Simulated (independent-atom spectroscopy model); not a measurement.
## Sc₇Cl₁₀: microprobe k-ratios

Material: Sc₇Cl₁₀, density 2.66 g/cm³ (from a DFT-relaxed cell). k-ratios are calculated against notional pure-element standards by Monte Carlo with 8000 tracks; absorption is included, secondary fluorescence is not, and H to Be give no line.

Input settings:

```yaml
task: "epma"
elements: ["Sc", "Cl"]
counts: [7, 10]
density: 2.66   # g/cm^3
beam_energy: 20.0   # keV
take_off_angle: 40   # deg
```

Beam 20 keV at normal incidence, take-off angle 40°.

```
 line  mass share (%)  k-ratio  k / mass fraction  escaping fraction  mean depth (nm)
Sc Kα            47.0    0.411               0.87               0.85             1000
Cl Kα            53.0    0.518               0.98               0.87             1100
```

Run: 1.1 s of CPU time on 1 thread of Intel(R) Xeon(R) Processor @ 2.60GHz (shared host), peak memory 0.87 GiB. The time includes the standards where they had not yet been cached.
